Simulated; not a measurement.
BaSn₂ in space group P-3m1 (No. 164; Ba on 1b, Sn on 2d) under volume change, DFT-PBE with PAW potentials, shape and atoms relaxed at each volume.

| V (Å³/atom) | E − E(relaxed) (meV/atom) | P (GPa) |
|---|---|---|
| 33.130 | 34.6 | 3.66 |
| 34.222 | 14.6 | 2.25 |
| 35.315 | 3.5 | 1.04 |
| 36.407 | 0.0 | 0.00 |
| 37.499 | 3.1 | -0.89 |
| 38.591 | (withheld) | (withheld) |
| 39.683 | (withheld) | (withheld) |

What belongs in the gaps?


- 39.683, E − E(relaxed) (meV/atom): 25.3
- 39.683, P (GPa): -2.30
- 38.591, E − E(relaxed) (meV/atom): 11.8
- 38.591, P (GPa): -1.65

What does a third-order Birch–Murnaghan fit give for V₀, B₀ and B′?

V₀ = 36.41 Å³/atom, B₀ = 31.9 GPa, B′ = 4.1.

The workflow started from an entry of the Crystallography Open Database (COD, 293 K). Its standing as an ambient phase is unchecked. The PBE relaxation kept the symmetry of its start; whether a distortion lowers the energy is not shown. Scalar-relativistic: spin–orbit coupling is off unless named, which matters more the heavier the elements.

Potentials: the later of the program's two PAW sets.
